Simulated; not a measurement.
# Barrier of one jump, Bi in TiAl

All numbers below come from DFT PBE, scalar-relativistic, plane waves, PAW. (420 eV cutoff, 4×4×4 k-mesh, shifted by half a step, Gaussian smearing of 0.10 eV, no spin polarisation)

Host crystal, relaxed:

```cif
data_structure
_symmetry_space_group_name_H-M 'P 1'
_symmetry_Int_Tables_number 1
_cell_length_a 2.8216
_cell_length_b 2.8216
_cell_length_c 4.0783
_cell_angle_alpha 90.000
_cell_angle_beta 90.000
_cell_angle_gamma 90.000
_cell_volume 32.47
loop_
_atom_site_label
_atom_site_type_symbol
_atom_site_fract_x
_atom_site_fract_y
_atom_site_fract_z
_atom_site_occupancy
Ti1 Ti 0.50000 0.50000 0.50000 1
Al1 Al 0.00000 0.00000 0.00000 1
```

In a supercell of 16 host sites, Bi trades places with a neighbouring Al vacancy, moving 2.49 Å between the relaxed ends. Climbing-image nudged elastic band at fixed cell with images 0 (start) to 6 (end), the path measured over all atoms, converged to 0.05 eV/Å; the order of the saddle wasn't checked, and the small cell leaves errors of about a tenth of an eV.

Supercell rows in host cell vectors: 2 0 1; 0 -2 -1; 0 2 -1. Bi was set at (0.000, 0.000, 0.000) of the host cell.

At the relaxed start Bi has 4 Ti at 2.88 Å, 2 Al at 2.90 Å, 4 Ti at 3.02 Å, 1 Al at 3.03 Å.

Spin-orbit coupling is left out, which matters for the bands and energies of heavy elements.

**Question.** What barrier does the band give, and what surrounds the atom at the top?

**Answer.** 0.48 eV at image 3, where Bi has 4 Ti at 2.73 Å, 4 Al at 3.09 Å.

Cost: 1 run of about 15 core-minutes, on Intel Xeon Platinum 8488C (Sapphire Rapids) (shared hosts).